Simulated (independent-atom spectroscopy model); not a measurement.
**X-ray reflectivity of SrTiO₃ / Au / SiC**

Model calculation of the specular X-ray reflectivity by Parratt recursion with Névot-Croce roughness and Henke factors; no beam divergence or background; θ is the grazing angle of incidence, not 2θ. Photon energy 6930.3 eV; layers from the top.

| layer | density (g/cm³) | thickness (nm) | roughness of its top (nm) |
| --- | --- | --- | --- |
| SrTiO₃ | 5.02 | 4.19 | 0.27 |
| Au | 18.41 | 15.5 | 0.19 |
| SiC | 3.21 | substrate | 0.45 |

| θ (°) | log₁₀ R |
| --- | --- |
| 0.1 | -0.01 |
| 0.15 | -0.02 |
| 0.2 | -0.03 |
| 0.25 | -0.04 |
| 0.3 | -0.05 |
| 0.35 | -0.06 |
| 0.4 | -0.08 |
| 0.45 | -0.11 |
| 0.5 | -0.16 |
| 0.55 | -0.23 |
| 0.6 | -0.38 |
| 0.65 | -0.72 |
| 0.7 | -1.46 |
| 0.75 | -1.49 |
| 0.8 | -1.41 |
| 0.85 | -1.66 |
| 0.9 | -2.32 |
| 0.95 | -2.44 |
| 1 | -1.88 |
| 1.05 | -1.75 |
| 1.1 | -1.93 |
| 1.15 | -2.42 |
| 1.2 | -2.67 |
| 1.25 | -2.24 |
| 1.3 | -2.09 |
| 1.35 | -2.21 |
| 1.4 | -2.61 |
| 1.45 | -3.21 |
| 1.5 | -2.94 |
| 1.55 | -2.66 |
| 1.6 | -2.67 |
| 1.65 | -2.92 |
| 1.7 | -3.51 |
| 1.75 | -4.87 |
| 1.8 | -3.89 |
| 1.85 | -3.50 |
| 1.9 | -3.38 |
| 1.95 | -3.39 |
| 2 | -3.54 |
| 2.05 | -3.94 |
| 2.1 | -4.55 |
| 2.15 | -3.91 |
| 2.2 | -3.50 |
| 2.25 | -3.37 |
| 2.3 | -3.45 |
| 2.35 | -3.73 |
| 2.4 | -4.03 |
| 2.45 | -3.86 |
| 2.5 | -3.62 |
| 2.55 | -3.56 |

The reflectivity stays below one half from 0.6° on. Away from its ends the grid shows 7 minima deeper than 0.02 in log₁₀ R, and log₁₀ R is -3.6 at 2.55°.
